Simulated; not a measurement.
**Question.** LaOF in space group R-3m (No. 166; La on 6c, O on 6c, F on 6c) is relaxed with LDA (plane waves, PAW). What lattice parameters of the conventional cell result?

**Answer.** a = 3.977 Å, c = 19.828 Å.

**Question.** Give the free coordinates with the occupied sites.

**Answer.** In one choice of origin and axes:

```csv
atom,site,symmetry,x,y,z
La,6c,3m,0.0000,0.0000,0.2577
O,6c,3m,0.0000,0.0000,0.3772
F,6c,3m,0.0000,0.0000,0.1293
```

**Question.** Is it a metal or does it have a gap at this level?

**Answer.** A gap of 4.19 eV.

The first step of the workflow began from a Materials Project structure, measured or hypothetical; the Crystallography Open Database files this formula in space group No. 166, but the cells were not matched. Its standing as an ambient phase is unchecked. The cell was relaxed with LDA under the symmetry of its start; whether a distortion lowers the energy is not shown. Spin–orbit coupling is left out wherever it is not named.

Potentials: the later of the program's two PAW sets.
